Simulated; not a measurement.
**Question.** Each is relaxed and computed with an electronic-structure code at the LDA level (PAW). Which is the only metal?
A. Ta5As4, I4/m (Ta on 2a, As on 8h, Ta on 8h)
B. BAs, zinc blende
C. Sr3Ta2ZnO9, P-3m1 (Pearson symbol hP15)
D. KTaF6, P4_2/mcm (K on 2b, Ta on 2c, F on 4i, F on 8o)

**Answer.** A, Ta5As4, I4/m (Ta on 2a, As on 8h, Ta on 8h). Ta5As4: metal; BAs: gap 1.10 eV (indirect); Sr3Ta2ZnO9: gap 3.18 eV (indirect); KTaF6: gap 6.51 eV. Standing as an ambient phase not checked: Ta5As4, I4/m (Ta on 2a, As on 8h, Ta on 8h); Sr3Ta2ZnO9, P-3m1 (Pearson symbol hP15); KTaF6, P4_2/mcm (K on 2b, Ta on 2c, F on 4i, F on 8o). Perhaps ordered models of mixed-site phases: Sr3Ta2ZnO9, P-3m1 (Pearson symbol hP15). Unstable at this level: Sr3Ta2ZnO9, P-3m1 (Pearson symbol hP15); KTaF6 also has a soft imaginary mode at Γ (26i cm⁻¹). All cells were relaxed under the symmetry of their starts (and spin orders); stability against distortions was not tested throughout. Rows with no word on spin ran without spin polarisation. Spin–orbit coupling is left out wherever it is not named.

Potentials: the later of the program's two PAW sets.
